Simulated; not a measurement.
ZrO (P-62m), relaxed with PBEsol (plane waves, PAW): a = b = 5.2484 Å, c = 3.1659 Å, α = β = 90.00°, γ = 120.00°.

```
Property        Value
--------------  -----
ΔH_f (eV/atom)  -2.75
```

Task: The same phase is relaxed and computed with PBE in the same code. What are the cell and these values now?

Result: a = 5.3079 Å, b = 5.3079 Å, c = 3.2024 Å, α = 90.00°, β = 90.00°, γ = 120.00°.

* **ΔH_f (eV/atom)**: -2.63

Typed or built starts, not in the databases checked: ZrO, P-62m (Zr on 1a, Zr on 2d, O on 3f). All cells were relaxed under the symmetry of their starts (and spin orders); stability against distortions was not tested throughout. Rows with no word on spin ran without spin polarisation. Scalar-relativistic: spin–orbit coupling is off unless named, which matters more the heavier the elements.

Potentials: the earlier of the program's two PAW sets. The files were generated under PBE; for other functionals the program regenerates the frozen cores, and for LDA and PBEsol the local potential too.

The program is a plane-wave DFT code.

Formation energies count from the lowest solids of the elements computed at the same level, not from gases.
